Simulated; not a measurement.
ZnSnP$_{2}$ (chalcopyrite, I-42d) under volume change, HSE06 (plane waves, PAW), shape and atoms relaxed at each volume.

```csv
V (Å³/atom),E − E(relaxed) (meV/atom),P (GPa),gap on the k-mesh (eV)
20.738,49.5,8.43,1.85
21.422,20.8,5.15,1.93
22.105,4.9,2.37,1.85
22.789,0.0,0.00,1.68
23.472,4.4,-2.01,1.52
24.156,16.7,-3.71,1.35
24.840,35.7,-5.16,1.19
```

Problem. What does a third-order Birch–Murnaghan fit give for V₀, B₀ and B′?

Solution. V₀ = 22.79 Å³/atom, B₀ = 72.5 GPa, B′ = 4.4.

The HSE06 relaxation kept the symmetry of its start. Scalar-relativistic: spin–orbit coupling is off unless named, which matters more the heavier the elements.

Potentials: the later of the program's two PAW sets.
